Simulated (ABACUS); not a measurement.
Band structure of SrTiO3 (Pm-3m, 5 atoms in the cell; from Materials Project mp-5229).

```
SrTiO3
1.0
    3.91270     0.00000     0.00000
    0.00000     3.91270     0.00000
    0.00000     0.00000     3.91270
Sr Ti O
1 1 3
Direct
  0.00000   0.00000   0.00000
  0.50000   0.50000   0.50000
  0.50000   0.00000   0.50000
  0.00000   0.50000   0.50000
  0.50000   0.50000   0.00000
```

Computed with PBE, PseudoDojo 0.5 standard norm-conserving PBE (tails mended) pseudopotentials (plane waves; ABACUS 3.10.1).

Settings: KPT = Gamma 6 6 6 0 0 0; basis_type = pw; dft_functional = PBE; ecutwfc = 84 Ry; smearing_method = gaussian; smearing_sigma = 0.00367493 Ry; potentials = PseudoDojo 0.5 standard norm-conserving PBE (tails mended); symmetry = 1; symmetry_prec = 1e-05; ks_solver = dav_subspace; scf_nmax = 100; scf_thr = 1.0e-09 Ry; mixing_type = pulay.

The structure comes from a collection of computed structures, made at another level of theory; the collection holds predicted forms beside known ones.

**Question.** Predict the gap along the standard path and the places of the band edges.

**Answer.** The gap along the path is 1.90 eV, from R to Γ; the smallest direct gap on it is 2.25 eV.

Points are given in units of this cell's reciprocal vectors. Levels in eV from the top of the valence band on the SCF mesh, bands 17 to 24:
```csv
point,17,18,19,20,21,22,23,24
Γ (0 0 0),-1.16,-0.36,-0.36,-0.36,1.90,1.90,1.90,4.35
X (0 0.5 0),-2.32,-1.95,-0.73,-0.73,2.06,3.80,3.80,4.36
M (0.5 0.5 0),-1.73,-1.55,-1.55,-0.09,3.81,3.81,4.27,5.32
R (0.5 0.5 0.5),-3.70,0.00,0.00,0.00,4.48,4.48,4.48,6.97
```

“Tails mended”: in these copies of the files the far tail of each local potential was reset to the Coulomb form.
